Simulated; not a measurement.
## Does relaxation matter for the field gradients of MoS2 with Se replacing S?

Start: a supercell of MoS2 (space group P6_3/mmc) built from a COD entry, with all atoms left at the host's positions.

```yaml
crystal:
  lattice:
    - [9.50700, 0.00000, 0.00000]
    - [-3.16900, 5.48887, 0.00000]
    - [0.00000, 0.00000, 12.32400]
  atoms:
    - { symbol: Mo, position: [0.11111, 0.33333, 0.25000] }
    - { symbol: Mo, position: [0.11111, 0.83333, 0.25000] }
    - { symbol: Mo, position: [0.44444, 0.33333, 0.25000] }
    - { symbol: Mo, position: [0.44444, 0.83333, 0.25000] }
    - { symbol: Mo, position: [0.77778, 0.33333, 0.25000] }
    - { symbol: Mo, position: [0.77778, 0.83333, 0.25000] }
    - { symbol: Mo, position: [0.22222, 0.16667, 0.75000] }
    - { symbol: Mo, position: [0.22222, 0.66667, 0.75000] }
    - { symbol: Mo, position: [0.55556, 0.16667, 0.75000] }
    - { symbol: Mo, position: [0.55556, 0.66667, 0.75000] }
    - { symbol: Mo, position: [0.88889, 0.16667, 0.75000] }
    - { symbol: Mo, position: [0.88889, 0.66667, 0.75000] }
    - { symbol: Se, position: [0.11111, 0.33333, 0.62300] }
    - { symbol: S, position: [0.11111, 0.83333, 0.62300] }
    - { symbol: S, position: [0.44444, 0.33333, 0.62300] }
    - { symbol: S, position: [0.44444, 0.83333, 0.62300] }
    - { symbol: S, position: [0.77778, 0.33333, 0.62300] }
    - { symbol: S, position: [0.77778, 0.83333, 0.62300] }
    - { symbol: S, position: [0.22222, 0.16667, 0.12300] }
    - { symbol: S, position: [0.22222, 0.66667, 0.12300] }
    - { symbol: S, position: [0.55556, 0.16667, 0.12300] }
    - { symbol: S, position: [0.55556, 0.66667, 0.12300] }
    - { symbol: S, position: [0.88889, 0.16667, 0.12300] }
    - { symbol: S, position: [0.88889, 0.66667, 0.12300] }
    - { symbol: S, position: [0.11111, 0.33333, 0.87700] }
    - { symbol: S, position: [0.11111, 0.83333, 0.87700] }
    - { symbol: S, position: [0.44444, 0.33333, 0.87700] }
    - { symbol: S, position: [0.44444, 0.83333, 0.87700] }
    - { symbol: S, position: [0.77778, 0.33333, 0.87700] }
    - { symbol: S, position: [0.77778, 0.83333, 0.87700] }
    - { symbol: S, position: [0.22222, 0.16667, 0.37700] }
    - { symbol: S, position: [0.22222, 0.66667, 0.37700] }
    - { symbol: S, position: [0.55556, 0.16667, 0.37700] }
    - { symbol: S, position: [0.55556, 0.66667, 0.37700] }
    - { symbol: S, position: [0.88889, 0.16667, 0.37700] }
    - { symbol: S, position: [0.88889, 0.66667, 0.37700] }
```

Atom numbers follow the list; atoms alike are taken as one site, whose name carries the number of the first.

Computed with an electronic-structure code: DFT, PBE, plane waves and PAW, scalar-relativistic, 420 eV cutoff, Γ-centred 3×4×2 k-points, Fermi–Dirac smearing 0.01 eV.

The largest force at the start is 2.9 eV/Å. Relaxing the ions at fixed cell moves them by 0.144 Å at most (atom 13, Se) and 0.029 Å rms.

```tsv
site	atom	moved (Å)	first shell before	first shell after	V_zz before (10²¹ V/m²)	η before
Mo2	2	0.010	6 S at 2.41 Å	6 S at 2.40–2.41 Å	-7.53	0.00
Mo7	7	0.022	5 S at 2.41 Å, 1 Se at 2.41 Å	5 S at 2.40 Å, 1 Se at 2.53 Å	-8.02	0.04
Mo8	8	0.022	5 S at 2.41 Å, 1 Se at 2.41 Å	5 S at 2.40 Å, 1 Se at 2.53 Å	-8.03	0.04
Mo10	10	0.022	6 S at 2.41 Å	6 S at 2.40–2.41 Å	-7.48	0.01
Mo11	11	0.023	5 S at 2.41 Å, 1 Se at 2.41 Å	5 S at 2.40 Å, 1 Se at 2.53 Å	-8.01	0.04
Se	13	0.144	3 Mo at 2.41 Å	3 Mo at 2.53 Å	-13.09	0.00
S25	25	0.015	3 Mo at 2.41 Å	3 Mo at 2.40 Å	-5.06	0.00
S26	26	0.016	3 Mo at 2.41 Å	3 Mo at 2.40–2.41 Å	-5.11	0.07
S27	27	0.020	3 Mo at 2.41 Å	3 Mo at 2.40–2.41 Å	-5.20	0.05
S29	29	0.018	3 Mo at 2.41 Å	3 Mo at 2.40–2.41 Å	-5.18	0.05
```

Question: How do the gradients change?

Answer: 

```tsv
site	atom	V_zz after	η after	change of V_zz
Mo2	2	-7.63	0.00	-0.10
Mo7	7	-7.33	0.06	+0.69
Mo8	8	-7.32	0.06	+0.71
Mo10	10	-7.54	0.07	-0.06
Mo11	11	-7.30	0.06	+0.71
Se	13	-8.11	0.01	+4.98
S25	25	-5.46	0.01	-0.40
S26	26	-5.12	0.10	-0.01
S27	27	-5.16	0.05	+0.04
S29	29	-5.19	0.06	-0.01
```

The largest change of V_zz is on Se, from -13.09 to -8.11. In per cent, |V_zz| changes by -9 to +1 on Mo, -38 on Se, -1 to +8 on S (all sites that start above 0.5). The table leaves out 21 of the 31 sites, with |V_zz| up to 7.65; their tensors move by 0.26 at most along any direction. The statements above cover all sites. The host's own positions weren't relaxed first, so part of the change far from the defect can be the host's relaxation.

The defect repeats with the cell of 36 atoms, so it feels its images: sites between two images don't show the values beside a lone defect, and zeros or small values of η there can come from the images' arrangement. Mo and S carry a gradient in the pure host already, so the values there aren't the defect's effect alone. Without spin–orbit coupling (the program notes it for Mo) the gradients can shift by some per cent, and by up to a factor of two, as the program warns.
Before: The neighbours have not yet relaxed around the defect (largest force 2.9 eV/Å), so a real crystal will differ.

Run times: of two timed runs behind this (inputs of 36 atoms), the shorter took 79 s of wall time and the longer 4.3 min, on 4 threads of Arm Neoverse V2. Launch command: `dft run input.yaml --threads 4 --pin off --max-ram 8192MiB --backend cpu --events-out ev --progress --plain --runs-dir out`. The machines were shared, and the program was a development build.
